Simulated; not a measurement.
Pt$_{3}$W (Cu3Au type), relaxed and computed with several functionals (plane waves, PAW).

| functional | a (Å) | ΔH_f (eV/atom) | B₀ by P(V) fit (GPa) |
|---|---|---|---|
| r²SCAN | 3.941 | -0.02 | 296 |
| PBE | ? | ? | ? |
| PBEsol | 3.923 | -0.06 | 306 |

Fill in the missing entries.


- PBE, a (Å): 3.969
- PBE, ΔH_f (eV/atom): -0.04
- PBE, B₀ by P(V) fit (GPa): 273

Constructed cells (a structure type filled with these elements, in neither database checked): Pt3W, Cu3Au type. All cells were relaxed under the symmetry of their starts (and spin orders); stability against distortions was not tested throughout. Named crystals with no word on spin ran without spin polarisation. Spin–orbit coupling is left out wherever it is not named.

Potentials: the earlier of the program's two PAW sets. The files were generated under PBE; for other functionals the program regenerates the frozen cores, and for LDA and PBEsol the local potential too.

The program is a plane-wave DFT code.

Formation energies count from the lowest solids of the elements computed at the same level, not from gases.
